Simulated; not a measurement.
BeSiAs2:
Space group I-42d (No. 122); a = 5.3341 Å, b = 5.3341 Å, c = 10.6461 Å, α = 90.00°, β = 90.00°, γ = 90.00°

```csv
atom,site,symmetry,x,y,z
Be,4b,-4..,0.0000,0.0000,0.5000
Si,4a,-4..,0.0000,0.0000,0.0000
As,8d,.2.,0.2500,0.2331,0.3750
```
(The calculation used a cell of 8 atoms; values per cell refer to that cell.)

Relaxed at zero pressure with DFT-r²SCAN with PAW potentials.

**Question.** The volume is lowered by 3 % and shape and atoms relax at that volume. What pressure results, and how do the axes share the change?

**Answer.** 2.7 GPa; a -1.0 %, b -1.0 %, c -1.0 %; the energy rises by 5 meV/atom.

**Question.** The gap sampled on the k-mesh is 1.34 eV before. And after?

**Answer.** 1.28 eV.

**Question.** Give the new structure.

**Answer.** 
Space group I-42d (No. 122); a = b = 5.279 Å, c = 10.543 Å, α = β = γ = 90.00°

| atom | site | symmetry | x | y | z |
|---|---|---|---|---|---|
| Be | 4b | -4.. | 0.0000 | 0.0000 | 0.5000 |
| Si | 4a | -4.. | 0.0000 | 0.0000 | 0.0000 |
| As | 8d | .2. | 0.2500 | 0.2316 | 0.3750 |

The phase is kept; no other phase was compared at this pressure.

The workflow started from a Materials Project entry (that database holds measured and hypothetical structures alike); the Crystallography Open Database copy checked does not list it. Its standing as an ambient phase is unchecked. Symmetry was held in the r²SCAN relaxation; whether a distortion lowers the energy is not shown. Scalar-relativistic: spin–orbit coupling is off unless named, which matters more the heavier the elements.

Potentials: the later of the program's two PAW sets.
